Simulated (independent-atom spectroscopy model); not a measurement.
**Microprobe k-ratios of BaSrDyWO₆**

Material: BaSrDyWO₆, density 7.391 g/cm³ (from a DFT-relaxed cell). Simulated microprobe data: single-scattering Monte Carlo (8000 tracks, Dirac elastic cross sections, Joy-Luo stopping), k-ratios against notional pure-element standards, absorption on the way out, no fluorescence or Coster-Kronig feeding. H to Be give no line. Absorption of lines under 1 keV comes from tables that are poor there, so their k-ratios are uncertain by tens of per cent; lines near an edge of the matrix are ill-defined too.

Beam 20 keV at normal incidence, take-off angle 52.5°.

| line | mass share (%) | k-ratio | k / mass fraction | escaping fraction | mean depth (nm) |
| --- | --- | --- | --- | --- | --- |
| Ba Lα | 20.6 | 0.183 | 0.89 | 0.86 | 350 |
| Sr Lα | 13.1 | 0.0916 | 0.70 | 0.51 | 390 |
| Dy Lα | 24.3 | 0.217 | 0.89 | 0.92 | 310 |
| W Lα | 27.6 | 0.242 | 0.88 | 0.95 | 280 |
| O Kα | 14.4 | 0.0609 | 0.42 | 0.19 | 420 |

Run: 2.5 s of CPU time on 1 thread of Intel(R) Xeon(R) Processor @ 2.60GHz (shared host), peak memory 0.87 GiB. The time includes the standards where they had not yet been cached.
